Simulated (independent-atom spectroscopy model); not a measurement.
X-ray reflectivity of Pt / MgO / Nb₂O₅ / Co / Al₂O₃

Simulated: specular X-ray reflectivity by Parratt recursion with Névot-Croce roughness and Henke factors; no beam divergence or background; θ is the grazing angle of incidence, not 2θ. Photon energy 8047.8 eV; layers from the top.

```
layer  density (g/cm³)  thickness (nm)  roughness of its top (nm)
   Pt             18.9            17.8                       0.14
  MgO             3.07            19.7                       0.78
Nb₂O₅             4.49            21.3                       0.39
   Co             8.18            3.38                       0.91
Al₂O₃             3.95       substrate                        0.1
```

```tsv
θ (°)	log₁₀ R
0.07	-0.01
0.09	-0.01
0.11	-0.02
0.13	-0.02
0.15	-0.02
0.17	-0.03
0.19	-0.03
0.21	-0.04
0.23	-0.04
0.25	-0.04
0.27	-0.05
0.29	-0.05
0.31	-0.06
0.33	-0.06
0.35	-0.07
0.37	-0.08
0.39	-0.09
0.41	-0.09
0.43	-0.11
0.45	-0.12
0.47	-0.14
0.49	-0.16
0.51	-0.20
0.53	-0.26
0.55	-0.35
0.57	-0.53
0.59	-0.82
0.61	-0.93
0.63	-0.95
0.65	-0.84
0.67	-0.92
0.69	-1.21
0.71	-1.34
0.73	-1.56
0.75	-1.91
0.77	-1.53
0.79	-1.45
0.81	-1.51
0.83	-1.40
0.85	-1.46
```

The reflectivity stays below one half from 0.55° on. Away from its ends the grid shows 3 minima deeper than 0.02 in log₁₀ R, and log₁₀ R is -1.5 at 0.85°. Above the critical angle this step would barely resolve the fastest fringes.
